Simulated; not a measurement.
Problem. Each is relaxed and computed with plane-wave PAW PBEsol. Which is the only metal?
(A) CdSiN2, R-3m (Cd on 3a, Si on 3b, N on 6c)
(B) SiRu2, P4/nmm (Ru on 2a, Ru on 2c, Si on 2c)
(C) SiO2, P4_2/nmc (Si on 2a, O on 4d)
(D) Si3N4, I-43d (N on 16c, Si on 12b)

Solution. B, SiRu2, P4/nmm (Ru on 2a, Ru on 2c, Si on 2c). SiRu2: metal; SiO2: gap 5.04 eV (indirect); Si3N4: gap 3.95 eV (indirect); CdSiN2: gap 1.26 eV (indirect). Constructed cells (a structure type filled with these elements, in neither database checked): SiRu2, P4/nmm (Ru on 2a, Ru on 2c, Si on 2c); SiO2, P4_2/nmc (Si on 2a, O on 4d). Typed or built starts, not in the databases checked: CdSiN2, R-3m (Cd on 3a, Si on 3b, N on 6c). Not the usual ambient phase: SiO2, P4_2/nmc (Si on 2a, O on 4d); Si3N4, I-43d (N on 16c, Si on 12b). All cells were relaxed under the symmetry of their starts (and spin orders); stability against distortions was not tested throughout. Rows with no word on spin ran without spin polarisation. Spin–orbit coupling is left out wherever it is not named.

Potentials: the earlier of the program's two PAW sets. The files were generated under PBE; for other functionals the program regenerates the frozen cores, and for LDA and PBEsol the local potential too.
